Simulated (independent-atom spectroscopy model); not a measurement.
## Neutron scattering length density of Na₃SbTe₃

Material: Na₃SbTe₃, density 4.202 g/cm³ (from a DFT-relaxed cell). Computed from tabulated neutron scattering lengths and cross sections; absorption goes as the wavelength, and magnetic scattering is left out.

Wavelength 1.798 Å.

- Scattering length density: 1.48 × 10⁻⁶ Å⁻²
- Critical q: 0.00862 Å⁻¹
- Absorption coefficient: 0.0909 cm⁻¹
- Incoherent coefficient: 0.0226 cm⁻¹
- N × coherent cross section (no crystal structure): 0.0952 cm⁻¹
- 1/e length, absorption and incoherent: 88.1 mm
- X-ray scattering length density at Cu Kα (rₑNΣf₁, Henke): 29.9 × 10⁻⁶ Å⁻²
